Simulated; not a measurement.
## Two states of TiCl$_{2}$

```yaml
crystal:
  lattice:
    - [6.02943, 0.00000, 0.00000]
    - [0.00000, 6.02943, 0.00000]
    - [0.00000, 0.00000, 3.96346]
  atoms:
    - { symbol: Ti, position: [0.00000, 0.00000, 0.00000] }
    - { symbol: Ti, position: [0.50000, 0.50000, 0.50000] }
    - { symbol: Cl, position: [0.30400, 0.30400, 0.00000] }
    - { symbol: Cl, position: [0.69600, 0.69600, 0.00000] }
    - { symbol: Cl, position: [0.80400, 0.19600, 0.50000] }
    - { symbol: Cl, position: [0.19600, 0.80400, 0.50000] }
```

The numbers come from plane-wave PAW DFT: r2SCAN, 500 eV, 4×4×6 Γ-centred k points, gaussian occupations (width 0.0151 eV). Nothing was relaxed.

State A: Ti1 up, Ti2 up (collinear spin). State B: Ti1 up, Ti2 down (collinear spin).

Q: Which state is lower, and how do they differ?

A: State A is lower by 12.3 meV an atom at zero smearing.

```csv
state,free energy (meV/atom),largest moment in a small sphere (μB),net moment (μB/cell),gap on mesh (eV),pressure (GPa),largest force (eV/Å)
A,0.0,1.59,4.00,0.69,-3.0,0.03
B,12.3,1.55,0.00,0.77,-2.6,0.01
```

Origin: a known structure type with other elements, at an estimated volume, so it need not be a known compound.

Cost: of two timed runs behind this (inputs of 6 atoms), the shorter needed 1.9 min of wall time and the longer 2.1 min, on one thread (processor not recorded). The program was a development build.
